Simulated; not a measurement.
WO3 in space group P6/mmm (No. 191; W on 3f, O on 6l, O on 3g) under volume change, plane-wave PAW LDA, shape and atoms relaxed at each volume.

```
V (Å³/atom)  E − E(relaxed) (meV/atom)  P (GPa)
-----------  -------------------------  -------
13.386                            81.0    20.82
13.827                            34.5    13.05
14.269                             8.3     6.14
14.710                             0.0    -0.01
15.151                             [?]      [?]
15.593                             [?]      [?]
16.034                            63.4   -14.41
```

Some entries are withheld; supply them.


- 15.151, E − E(relaxed) (meV/atom): 7.6
- 15.151, P (GPa): -5.45
- 15.593, E − E(relaxed) (meV/atom): 29.4
- 15.593, P (GPa): -10.24

What does a third-order Birch–Murnaghan fit give for V₀, B₀ and B′?

V₀ = 14.71 Å³/atom, B₀ = 192 GPa, B′ = 3.1.

The first step of the workflow began from a Materials Project structure, measured or hypothetical; the Crystallography Open Database files this formula in space group No. 191, but the cells were not matched. Its standing as an ambient phase is unchecked. Symmetry was held in the LDA relaxation. At this level the phase is dynamically unstable (imaginary phonons). No spin polarisation was allowed. No Hubbard U is applied. Scalar-relativistic: spin–orbit coupling is off unless named, which matters more the heavier the elements.

Potentials: the later of the program's two PAW sets.
